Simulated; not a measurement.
TiPbO₃:
```xyz
5
Lattice="3.8421 0.0000 0.0000 0.0000 3.8421 0.0000 0.0000 0.0000 4.4858" Properties=species:S:1:pos:R:3 pbc="T T T"
Ti     1.9210     1.9210     2.1308
Pb     0.0000     0.0000     0.1057
O      1.9210     1.9210     3.8720
O      1.9210     0.0000     1.6693
O      0.0000     1.9210     1.6693
```

Relaxed with r²SCAN.

Task: Give the Bader charges and basin volumes of the independent atoms, r²SCAN in a plane-wave PAW code.

Result: 

```
atom  Bader charge (e)  Bader volume (Å³)
----  ----------------  -----------------
Ti1              +2.28                7.4
Pb2              +1.43               19.9
O3               -1.17               13.6
O4               -1.27               12.7
```

Space group P4mm. Its axis ratio c/a = 1.17 departs by over 6 % from that of the usual cell of this phase: another minimum, or an error of the functional. Symmetry was held in the r²SCAN relaxation; its stability against distortions is not shown here. The run is not spin-polarised. Scalar-relativistic: spin–orbit coupling is off unless named, which matters more the heavier the elements.

Potentials: the later of the program's two PAW sets.
